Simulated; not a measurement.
SnO in space group Pmmn (No. 59; Sn on 2b, O on 2a) at seven volumes, DFT-PBE with PAW potentials, shape and atoms relaxed at each. One row is withheld.

| V (Å³/atom) | P (GPa) |
|---|---|
| 17.268 | 2.84 |
| 17.837 | 1.61 |
| 18.407 | 0.67 |
| 18.976 | 0.00 |
| 19.545 | ? |
| 20.115 | -0.76 |
| 20.684 | -0.92 |

Problem. Fit the shown pressures and predict the withheld one.

Solution. P = (3/2)B₀(x^(7/2) − x^(5/2))[1 + (3/4)(B′ − 4)(x − 1)] with x = (V₀/V)^(2/3). Least squares on the six rows gives V₀ = 18.983 Å³/atom, B₀ = 18.4 GPa, B′ = 11.24. At V = 19.545, x = 0.9807 and P = -0.45 GPa. The run itself gave -0.47 GPa.

The cell lies within 0.08 Å of space group P4/nmm, so the lower symmetry may be a remainder of the relaxation. Symmetry was held in the PBE relaxation. A crystal of weakly bound layers computed without a dispersion correction: the cell and the soft elastic constants depend strongly on that. Scalar-relativistic: spin–orbit coupling is off unless named, which matters more the heavier the elements.

Potentials: the later of the program's two PAW sets.
